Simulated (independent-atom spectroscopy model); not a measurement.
Ba₂MnMoO₆: calculated X-ray and electron spectroscopy data

Density 6.326 g/cm³ (from a cell in the Crystallography Open Database); formula mass 522 g/mol; mass fractions Ba 52.7 %, Mn 10.5 %, Mo 18.4 %, O 18.4 %.

**Electron-excited X-ray lines.** Calculated thin-foil intensities (RBEB ionisation, xraylib yields and rates) for an ideal detector. Only a fixed set of main lines is modelled (Kα, Kβ; from Sc Lℓ, Lη, Lα, Lβ1-4,6,15, Lγ1-3; from Gd Mα and Mβ, which are rough), and Siegbahn partners within 80 eV are merged at their weighted mean. Lines under 0.5 % are left out.

Conditions: 80 keV beam, spectrum up to 20 keV.

```csv
energy (keV),assignment,relative intensity
0.525,"O Kα1,2",100.0
0.556,Mn Lℓ,2.8
0.568,Mn Lη,0.81
0.637,"Mn Lα1,2",20.9
0.648,Mn Lβ1,6.5
0.720,"Mn Lβ3,4",1.3
2.016,Mo Lℓ,1.2
2.293,"Mo Lα1,2",32.8
2.395,Mo Lβ1,11.8
2.467,"Mo Lβ3,4",2.6
2.518,"Mo Lβ2,15",1.1
3.954,Ba Lℓ,2.0
4.331,Ba Lη,0.63
4.465,"Ba Lα1,2",51.7
4.827,Ba Lβ1,22.8
4.897,"Ba Lβ3,4",8.9
5.157,"Ba Lβ2,15",8.2
5.531,Ba Lγ1,3.7
5.804,"Ba Lγ2,3",2.0
5.895,"Mn Kα1,2",28.1
6.490,"Mn Kβ1,3",3.8
17.374,Mo Kα2,3.4
17.479,Mo Kα1,6.5
19.601,"Mo Kβ1,3",1.7
```

**X-ray fluorescence.** Simulated primary fluorescence of a thick homogeneous sample (Sherman equation, xraylib cascade cross sections); no secondary enhancement or detector response. Only a fixed set of main lines is modelled (Kα, Kβ; from Sc Lℓ, Lη, Lα, Lβ1-4,6,15, Lγ1-3; from Gd Mα and Mβ, which are rough), and Siegbahn partners within 80 eV are merged at their weighted mean. Lines under 1 keV or 0.3 % are left out.

Conditions: 8.048 keV photons, incidence 30°, take-off 60° from the surface.

```
energy (keV)  assignment  relative intensity  depth (μm)
       2.293    Mo Lα1,2                 3.7        0.86
       2.395      Mo Lβ1                 1.5        0.93
       2.467    Mo Lβ3,4                0.54        0.98
       3.954       Ba Lℓ                 3.3         1.6
       4.331       Ba Lη                 1.5         1.8
       4.465    Ba Lα1,2               100.0         1.9
       4.827      Ba Lβ1                59.6         2.0
       4.897    Ba Lβ3,4                19.9         2.1
       4.994      Ba Lβ6                0.98         2.1
       5.157   Ba Lβ2,15                18.4         2.2
       5.531      Ba Lγ1                 8.3         1.8
       5.804    Ba Lγ2,3                 3.7         1.7
       5.895    Mn Kα1,2                97.5         1.7
       6.490    Mn Kβ1,3                13.9         1.8
```

The depth is the 1/e sampling depth of each line in this geometry.

**X-ray optical constants.** Computed refractive index n = 1 − δ + iβ (Henke tables, independent atoms, no near-edge structure). The attenuation length counts photoabsorption alone, and no critical angle is given where β exceeds 0.3 δ.

| hν (eV) | δ | β | attenuation length (μm) | critical angle (°) |
| --- | --- | --- | --- | --- |
| 183.3 | 1.741e-02 | 2.911e-03 | 0.185 | 10.7 |
| 524.9 | 1.924e-03 | 7.860e-04 | 0.239 | – |
| 676.8 | 1.336e-03 | 7.396e-04 | 0.197 | – |
| 1420 | 4.967e-04 | 1.671e-04 | 0.416 | – |
| 1520 | 4.408e-04 | 1.344e-04 | 0.483 | – |
| 6210 | 2.784e-05 | 4.167e-06 | 3.81 | 0.428 |
| 6403.8 | 2.635e-05 | 3.744e-06 | 4.12 | 0.416 |
| 9251.7 | 1.333e-05 | 1.116e-06 | 9.56 | 0.296 |
| 11200 | 9.125e-06 | 5.504e-07 | 16.0 | 0.245 |

The total electron density is 1.66 per Å³.
